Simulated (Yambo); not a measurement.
Yambo run on SiO$_{2}$ (space group Pna2_1, No. 33). The wavefunctions come from this Quantum ESPRESSO step (PBEsol, PseudoDojo standard norm-conserving files, scalar-relativistic):

```
&CONTROL
  calculation = 'nscf'
  pseudo_dir = './pseudo'
  outdir = './out'
/
&SYSTEM
  ibrav = 0
  nat = 12
  ntyp = 2
  ecutwfc = 84.0
  ecutrho = 336.0
  occupations = 'fixed'
  force_symmorphic = .true.
  nbnd = 328
/
&ELECTRONS
  conv_thr = 1.2000000000000002e-08
  diago_full_acc = .true.
  diago_thr_init = 1e-08
/
ATOMIC_SPECIES
O 15.9990 O.upf
Si 28.0850 Si.upf
CELL_PARAMETERS angstrom
  5.040710000000   0.000000000000   0.000000000000
  0.000000000000   6.980770000000   0.000000000000
  0.000000000000   0.000000000000   5.023150000000
ATOMIC_POSITIONS crystal
O   0.656370000000   0.300440000000   0.447840000000
O   0.343630000000   0.699560000000   0.947840000000
O   0.843630000000   0.800440000000   0.947840000000
O   0.156370000000   0.199560000000   0.447840000000
O   0.515700000000   0.948250000000   0.302560000000
O   0.484300000000   0.051750000000   0.802560000000
O   0.984300000000   0.448250000000   0.802560000000
O   0.015700000000   0.551750000000   0.302560000000
Si   0.045550000000   0.624830000000   0.999610000000
Si   0.954450000000   0.375170000000   0.499610000000
Si   0.454450000000   0.124830000000   0.499610000000
Si   0.545550000000   0.875170000000   0.999610000000
K_POINTS automatic
2 2 2 0 0 0
```

Yambo input:

```
rim_cut
gw0
dyson
el_el_corr
HF_and_locXC
ppa
em1d
RandQpts= 1000000
RandGvec= 1 Ry
EXXRLvcs= 84 Ry
VXCRLvcs= 336 Ry
Chimod= "HARTREE"
% BndsRnXp
 1 | 327 |
%
NGsBlkXp= 8 Ry
% LongDrXp
 1.0 | 1.0 | 1.0 |
%
PPAPntXp= 27.2114 eV
% GbndRnge
 1 | 327 |
%
GTermKind= "BG"
DysSolver= "n"
ExtendOut
% QPkrange
 1 | 1 | 32 | 33 |
 2 | 2 | 32 | 33 |
 4 | 4 | 32 | 33 |
 5 | 5 | 32 | 33 |
 6 | 6 | 32 | 33 |
 7 | 7 | 32 | 33 |
 8 | 8 | 32 | 33 |
%
```

k points by index: 1 = Γ, 2 = (0, 0, -0.5), 4 = (0, -0.5, -0.5), 5 = (-0.5, 0, 0), 6 = (-0.5, 0, -0.5), 7 = (-0.5, -0.5, 0), 8 = (-0.5, -0.5, -0.5).

Table of the .qp output:

```
#    K-point    Band    Eo [eV]    E [eV]    E-Eo [eV]    Vxc [eV]    Vnlxc [eV]    Sc|Eo [eV]    Sc|E [eV]    dSc/dw|Eo [eV]    Re(Z)    Im(Z)
#
    1    32    0.000000    -1.897233    -1.897233    -19.68107    -25.60213    3.615185    4.023826    -5.860689    0.822789    -0.987814E-3
    1    33    5.822327    6.871611    1.049284    -9.718482    -5.543829    -2.982943    -3.125369    -3.693343    0.880492    -0.714309E-3
    2    32    -0.335967    -2.286719    -1.950752    -19.48098    -25.49388    3.640257    4.062145    -5.884673    0.822193    -0.999359E-3
    2    33    7.813519    9.157847    1.344329    -11.14469    -6.484388    -3.117124    -3.315969    -4.024723    0.871151    -0.768764E-3
    4    32    -0.007539    -1.896771    -1.889231    -19.84692    -25.77672    3.632111    4.040564    -5.882801    0.822239    -0.988412E-3
    4    33    8.104782    9.648481    1.543699    -12.12877    -6.900264    -3.444459    -3.684803    -4.236420    0.865287    -0.788904E-3
    5    32    -0.332886    -2.280919    -1.948032    -19.53974    -25.55050    3.642554    4.062732    -5.869005    0.822582    -0.993557E-3
    5    33    7.809968    9.123119    1.313150    -10.94226    -6.345827    -3.090775    -3.283285    -3.989016    0.872148    -0.765637E-3
    6    32    -0.438044    -2.375374    -1.937330    -19.49881    -25.47070    3.616561    4.034558    -5.870800    0.822538    -0.997342E-3
    6    33    8.883995    10.32374    1.439747    -11.02386    -6.220551    -3.147121    -3.363563    -4.090567    0.869318    -0.789043E-3
    7    32    -0.318607    -2.276987    -1.958380    -19.27817    -25.26710    3.609079    4.030547    -5.855909    0.822908    -0.997213E-3
    7    33    8.113822    9.647552    1.533730    -12.04829    -6.841860    -3.434638    -3.672704    -4.223546    0.865641    -0.786773E-3
    8    32    -0.496545    -2.455943    -1.959398    -19.29025    -25.29295    3.619609    4.043296    -5.883692    0.822217    -0.001007
    8    33    9.326789    10.93976    1.612972    -11.92076    -6.666548    -3.386954    -3.641243    -4.289732    0.863822    -0.795516E-3
```
(The two width columns are left out.) Convergence of these settings isn't established.

Geometry of the Materials Project entry, not relaxed at this level.

This is not the ordinary phase of the substance; no match was found in the copy of COD used, and its stability was not checked.
